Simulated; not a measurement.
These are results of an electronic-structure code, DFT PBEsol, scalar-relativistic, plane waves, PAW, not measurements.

Settings: cutoff 420 eV, Γ-centred mesh 12×12×12 on the computed 4-atom cell, Gaussian smearing of 0.10 eV; no spin polarisation.

```xyz
4
Lattice="-2.1387 2.1484 4.7884 2.1387 -2.1431 4.7861 2.1387 2.1431 -4.7861" Properties=species:S:1:pos:R:3 pbc="T T T"
Cd    0.0526    0.0000    0.0000
Ge   -0.0440    2.1137    2.2686
Ge    2.0947    0.0347    2.5198
Ge    0.0354    0.0026    4.7873
```

(1) Is this geometry at equilibrium? Which atom feels the largest force?

(2) Give all forces and the stress.

## Answers

(1) It isn't. Atom 2 (Ge) feels (-0.03, 0.00, 0.07) eV/Å, 0.079 eV/Å in size, and symmetry-related atoms feel the same size.

(2)
| atom | Fx | Fy | Fz |
| --- | --- | --- | --- |
| Cd1 | -0.008 | 0.000 | 0.000 |
| Ge2 | -0.026 | -0.005 | 0.074 |
| Ge3 | -0.026 | 0.005 | -0.074 |
| Ge4 | 0.061 | 0.000 | 0.000 |
Stress (GPa, compression positive):
```
-6.54  0.00  0.00
 0.00 -6.15  0.10
 0.00  0.10 -6.61
```

Time and hardware: the PBEsol single point behind this (4 atoms in its input) took 2.7 min (wall time) on one thread (processor not recorded). Launch command: `dft run input.yaml --threads 1 --pin off --max-ram 1331MiB --backend cpu --events-out ev --progress --plain --runs-dir out`. The program was a development build.
